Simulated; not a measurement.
Relaxed-ion elastic tensor of Si in space group Ia-3 (No. 206; Si on 16c) in GPa (Voigt order), plane-wave PAW PBEsol; density 2.59 g/cm³, 17.99 Å³ per atom.

```json
[
 {"": "1", "1": "171", "2": "49.6", "3": "49.6", "4": "0.0", "5": "0.0", "6": "0.0"},
 {"": "2", "1": "49.6", "2": "171", "3": "49.6", "4": "0.0", "5": "0.0", "6": "0.0"},
 {"": "3", "1": "49.6", "2": "49.6", "3": "171", "4": "0.0", "5": "0.0", "6": "0.0"},
 {"": "4", "1": "0.0", "2": "0.0", "3": "0.0", "4": "60.6", "5": "0.0", "6": "0.0"},
 {"": "5", "1": "0.0", "2": "0.0", "3": "0.0", "4": "0.0", "5": "60.6", "6": "0.0"},
 {"": "6", "1": "0.0", "2": "0.0", "3": "0.0", "4": "0.0", "5": "0.0", "6": "60.6"}
]
```

### Question
Is the crystal mechanically stable?

### Answer
Yes: the smallest eigenvalue of C is 60.6 GPa.

### Question
Work out the Voigt, Reuss and Hill averages.

### Answer
K_V = 90.2, K_R = 90.2, K_H = 90.2; G_V = 60.7, G_R = 60.7, G_H = 60.7 GPa.

### Question
Give Young's modulus, Poisson's ratio, Pugh's ratio and the universal anisotropy index.

### Answer
E = 9KG/(3K + G) = 149 GPa; ν = 0.23; K/G = 1.49 (brittle by the Pugh limit of 1.75); A_U = 5G_V/G_R + K_V/K_R − 6 = 0.00.

### Question
Estimate the sound speeds and the Debye temperature.

### Answer
v_l = √((K + 4G/3)/ρ) = 8120 m/s, v_t = √(G/ρ) = 4840 m/s, mean 5360 m/s; Θ = (h/k)(3n/4πV)^(1/3) v_m = 609 K.

### Question
Give the Zener ratio and Young's modulus along [100], [110] and [111].

### Answer
A = 2C44/(C11 − C12) = 1.00; 1/E = S11 − 2(S11 − S12 − S44/2)Γ with Γ = 0, 1/4, 1/3 gives 149, 149, 149 GPa.

The workflow started from an entry of the Crystallography Open Database (COD), which files this formula under 3 space groups. It is not the phase usual at ambient conditions (space group No. 227). The cell was relaxed with PBEsol under the symmetry of its start; whether a distortion lowers the energy is not shown. As this level gives no gap, shear constants depend on the k-mesh and smearing (Fermi–Dirac, 0.1 eV here).

Potentials: the earlier of the program's two PAW sets. The files were generated under PBE; for other functionals the program regenerates the frozen cores, and for LDA and PBEsol the local potential too.
